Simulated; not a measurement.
# How far is this Y2TaN3 from the hull?

Computed with DFT PBE, scalar-relativistic, plane waves, PAW. Settings: cutoff 420 eV, Γ-centred meshes spaced at most about 0.3 Å⁻¹, and about 0.25 Å⁻¹ or finer for metals (2π included), Gaussian smearing. No spin polarisation.

The zero of energy is the elements' standard structures at the same level (N₂ as a molecule); no fitted shifts are applied.

Temperature and zero-point effects are left out. Spin–orbit coupling, which can matter for Ta, is left out.

The competitors are the elements and 8 reference phases of this chemical system (from databases or known types: Ta2N, Ta3N, Ta3N5, Ta4N3, Ta4N5, Ta5N6, TaN, YN), relaxed at the same level; other known phases may be missing.

The candidate was reached from: Zr3HC2 type (P-3m1).

```
Y Ta N
1.0
     3.31946    0.00000    0.00000
    -1.65973    2.87474    0.00000
     0.00000    0.00000    8.18312
Y Ta N
2 1 3
Direct
  0.33333 0.66667 0.67444
  0.66667 0.33333 0.32556
  0.00000 0.00000 0.00000
  0.00000 0.00000 0.50000
  0.33333 0.66667 0.14187
  0.66667 0.33333 0.85813
```

The lowest competing mixture at this composition:

```json
{"phase": "TaN", "space group": "P-62m (No. 189)", "source": "Materials Project", "share of atoms": "0.3333", "ΔE_f (eV/atom)": "-1.164"}
{"phase": "YN", "space group": "Fm-3m (No. 225)", "source": "textbook type", "share of atoms": "0.6667", "ΔE_f (eV/atom)": "-1.699"}
```

Problem. What are the hull's energy here, the candidate's formation energy and its margin?

Solution. The hull lies at -1.521 eV/atom, the weighted sum of the last column. The candidate has -1.460 eV/atom, which is 61 meV/atom above it (60 meV/atom from unrounded values). The candidate matches no cell in the subsets of the Crystallography Open Database and the Materials Project at hand. It is metastable at best. Whether it is a true minimum wasn't tested by phonons.
